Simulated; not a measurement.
**How far is this ErAl from the hull?**

The calculation used DFT PBE, scalar-relativistic, plane waves, PAW, and for the lanthanide a 4f-in-core norm-conserving potential. All cells share a 770 eV cutoff and Γ-centred k meshes spaced at most about 0.3 Å⁻¹ (about 0.25 or finer for metals, 2π included). No spin polarisation.

Energies over the elements count from the elements' standard structures at the same level, with no fitted energy shifts.

Temperature and zero-point effects are left out.

The competitors are the elements and 4 reference phases of this chemical system (from databases or known types: Er2Al, ErAl, ErAl2, ErAl3), relaxed at the same level; other known phases may be missing.

The candidate was reached from: random cell.

```
Er Al
1.0
     4.21577    0.00000    0.00000
     0.00000    4.21577    0.00000
     0.00000    0.00000    2.96974
Er Al
1 1
Direct
  0.00000 0.00000 0.00000
  0.50000 0.50000 0.00000
```

Q: Where does it stand against these competitors?

A: Not the lowest form: another structure of the same formula lies lower. Its formation energy is 0.396 eV/atom. The lowest competing phase at this composition is this:

```
phase    space group             source  share of atoms  ΔE_f (eV/atom)
 ErAl  Pbcm (No. 57)  Materials Project          1.0000          -0.406
```

The candidate lies 0.80 eV/atom above this phase. The candidate matches no cell in the subsets of the Crystallography Open Database and the Materials Project at hand. The margin is far too high for a likely synthesis.

The lanthanide is trivalent by construction, without f bands, f moments or other valences. The reference runs of the other elements, and any phases without the lanthanide, used 420 eV, which shifts energies against them by under 10 meV/atom. The lanthanide's reference is the lowest of its hcp, dhcp and fcc cells.
